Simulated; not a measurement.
The relaxed structure here is a generated cell of B: the first start was made by a random draw of sites in a space group, and the end was not matched to a known phase here, so it may be hypothetical.

One stationary structure of B. Space group Cmmm (No. 65). These are PBE (plane waves to 420 eV, PAW, scalar-relativistic) values and carry that method's errors.

Space group Cmmm (No. 65); a = 3.3023 Å, b = 5.6476 Å, c = 3.4049 Å, α = β = γ = 90.00°

```
atom  site  symmetry       x       y       z
----  ----  --------  ------  ------  ------
B       4l       mm2  0.0000  0.5000  0.2547
B       4e     ..2/m  0.2500  0.2500  0.0000
```
(The calculation used a cell of 4 atoms; values per cell refer to that cell.)

```yaml
volume_per_atom: 7.94 Å³
band_gap: zero (metallic)
Density of states at the Fermi level: about 0.15 states/eV/atom (0.05 eV Fermi–Dirac broadening, 16×16×14 k-mesh)
shortest_distances: B–B 1.65 Å
k-mesh: 16×16×14
```

Band energies at high-symmetry points (eV from the Fermi level; labels of this space group; no spin-orbit coupling), from −5 eV up to 5.0 eV:

```
point                         energies
-----  -------------------------------
Γ          -4.08 -2.44 -1.17 1.91 4.46
Y          -3.96 -3.49 -2.81 3.09 4.02
C0     -4.45 -1.51 0.65 1.25 2.91 4.28
Σ0     -4.45 -1.51 0.65 1.25 2.91 4.28
Z      -1.02 -0.73 1.74 1.76 1.90 2.99
A0               -4.90 -2.12 2.56 3.65
E0               -4.90 -2.12 2.56 3.65
T                     -4.28 -1.72 0.19
```

The run was done without spin polarisation, so magnetism was not tested.

The run could not lose the symmetry of its start, so the end can be a saddle point.
